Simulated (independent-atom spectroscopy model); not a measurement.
X-ray reflectivity of PbS / AlAs / InSb / LiNbO₃ / InP

Calculated: specular X-ray reflectivity by Parratt recursion with Névot-Croce roughness and Henke factors; no beam divergence or background; θ is the grazing angle of incidence, not 2θ. Photon energy 8047.8 eV; layers from the top.

```
 layer  density (g/cm³)  thickness (nm)  roughness of its top (nm)
   PbS             6.72              44                       0.45
  AlAs             3.29            10.6                       0.46
  InSb             5.65            2.04                       0.25
LiNbO₃             3.99            11.9                       0.67
   InP             4.81       substrate                        0.5
```

| θ (°) | log₁₀ R |
| --- | --- |
| 0.06 | -0.02 |
| 0.07 | -0.02 |
| 0.08 | -0.02 |
| 0.09 | -0.02 |
| 0.1 | -0.03 |
| 0.11 | -0.03 |
| 0.12 | -0.03 |
| 0.13 | -0.04 |
| 0.14 | -0.04 |
| 0.15 | -0.04 |
| 0.16 | -0.05 |
| 0.17 | -0.05 |
| 0.18 | -0.06 |
| 0.19 | -0.06 |
| 0.2 | -0.07 |
| 0.21 | -0.07 |
| 0.22 | -0.08 |
| 0.23 | -0.08 |
| 0.24 | -0.09 |
| 0.25 | -0.10 |
| 0.26 | -0.11 |
| 0.27 | -0.12 |
| 0.28 | -0.13 |
| 0.29 | -0.15 |
| 0.3 | -0.17 |
| 0.31 | -0.20 |
| 0.32 | -0.25 |
| 0.33 | -0.33 |
| 0.34 | -0.46 |
| 0.35 | -0.60 |
| 0.36 | -0.67 |
| 0.37 | -0.76 |
| 0.38 | -0.97 |
| 0.39 | -1.14 |
| 0.4 | -1.08 |
| 0.41 | -1.03 |
| 0.42 | -1.12 |
| 0.43 | -1.32 |
| 0.44 | -1.51 |
| 0.45 | -1.53 |

The reflectivity stays below one half from 0.33° on. Away from its ends the grid shows 1 minimum deeper than 0.02 in log₁₀ R, and log₁₀ R is -1.5 at 0.45°.
